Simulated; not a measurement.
NaCuO$_{2}$ in space group C2/m (No. 12; Na on 2c, O on 4i, Cu on 2a) at seven volumes, DFT-PBE with PAW potentials, shape and atoms relaxed at each. One row is withheld.

```csv
V (Å³/atom),P (GPa)
11.105,5.57
11.472,3.48
11.838,?
12.204,0.00
12.570,-1.42
12.936,-2.62
13.302,-3.55
```

Question: Fit the shown pressures and predict the withheld one.

Answer: P = (3/2)B₀(x^(7/2) − x^(5/2))[1 + (3/4)(B′ − 4)(x − 1)] with x = (V₀/V)^(2/3). Least squares on the six rows gives V₀ = 12.200 Å³/atom, B₀ = 49.4 GPa, B′ = 3.97. At V = 11.838, x = 1.0203 and P = 1.58 GPa. The run itself gave 1.64 GPa.

The workflow started from an entry of the Crystallography Open Database (COD). Its standing as an ambient phase is unchecked. The PBE relaxation kept the symmetry of its start; its stability against distortions is not shown here. The run is not spin-polarised. No Hubbard U is applied.

Potentials: the later of the program's two PAW sets.
